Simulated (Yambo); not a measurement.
Yambo input for SiO$_{2}$ (space group C2/c, No. 15) (a = 6.9002 Å, b = 6.9002 Å, c = 5.0849 Å, α = 108.65°, β = 108.65°, γ = 75.40°), on PBEsol (pw.x of Quantum ESPRESSO, ONCV potentials, no spin-orbit coupling) wavefunctions on a 4×4×4 mesh:

```
optics
chi
dipoles
kernel
FFTGvecs= 40 Ry
Chimod= "HARTREE"
NGsBlkXd= 3 Ry
% QpntsRXd
 1 | 1 |
%
% BndsRnXd
 1 | 157 |
%
GrFnTpXd= "R"
% EnRngeXd
 0.0 | 20.0 | eV
%
% DmRngeXd
 0.2 | 0.2 | eV
%
CGrdSpXd= 50
ETStpsXd= 161
% LongDrXd
 0.0 | 1.0 | 0.0 |
%
```

First lines of the file o-*.eps_q1_inv_rpa_dyson:

```
Absorption @ Q(1):   0.00000000     1.00000000     0.00000000    [q->0 direction]
#
# [ X ] Hartree size     :  135
# [GEN] GF Energies     : Perdew, Burke & Ernzerhof SOL(X)+Perdew, Burke & Ernzerhof SOL(C)
# [GEN] Green`s Function     : Retarded
#
# [GEN] Gauge     : Length
# [GEN] [r,Vnl] included     : yes
#
#    E[1] [eV]     Im(eps)     Re(eps)     Im(eps_o)     Re(eps_o)
#
     0.000000     -0.138589E-6     1.913127     0.12287E-18     2.098106
     0.125000     0.277122E-3     1.913213     0.353737E-3     2.098217
     0.250000     0.554826E-3     1.913473     0.708045E-3     2.098548
     0.375000     0.833415E-3     1.913906     0.001063     2.099101
     0.500000     0.001113     1.914514     0.001421     2.099876
     0.625000     0.001395     1.915297     0.001780     2.100875
     0.750000     0.001679     1.916256     0.002143     2.102099
     0.875000     0.001966     1.917393     0.002508     2.103550
     1.000000     0.002256     1.918710     0.002879     2.105231
     1.125000     0.002549     1.920210     0.003253     2.107144
     1.250000     0.002847     1.921893     0.003634     2.109293
     1.375000     0.003150     1.923765     0.004020     2.111681
     1.500000     0.003458     1.925826     0.004414     2.114312
     1.625000     0.003772     1.928082     0.004815     2.117192
     1.750000     0.004092     1.930536     0.005225     2.120324
     1.875000     0.004420     1.933191     0.005644     2.123715
     2.000000     0.004756     1.936054     0.006073     2.127370
     2.125000     0.005100     1.939129     0.006514     2.131296
     2.250000     0.005454     1.942421     0.006967     2.135501
     2.375000     0.005819     1.945938     0.007433     2.139993
     2.500000     0.006194     1.949685     0.007914     2.144780
     2.625000     0.006582     1.953671     0.008411     2.149872
     2.750000     0.006984     1.957902     0.008925     2.155278
     2.875000     0.007400     1.962388     0.009458     2.161011
     3.000000     0.007831     1.967138     0.010011     2.167083
     3.125000     0.008280     1.972162     0.010587     2.173506
     3.250000     0.008748     1.977472     0.011187     2.180295
     3.375000     0.009236     1.983080     0.011813     2.187467
     3.500000     0.009747     1.988998     0.012469     2.195037
     3.625000     0.010282     1.995242     0.013156     2.203026
     3.750000     0.010843     2.001827     0.013877     2.211452
     3.875000     0.011434     2.008771     0.014636     2.220339
     4.000000     0.012057     2.016092     0.015437     2.229712
```
(The file goes on to the top of the energy range.) Convergence of the RPA response with its 4×4×4 mesh was not tested.

Geometry of the Materials Project entry, not relaxed at this level.

This is not the ordinary phase of the substance.
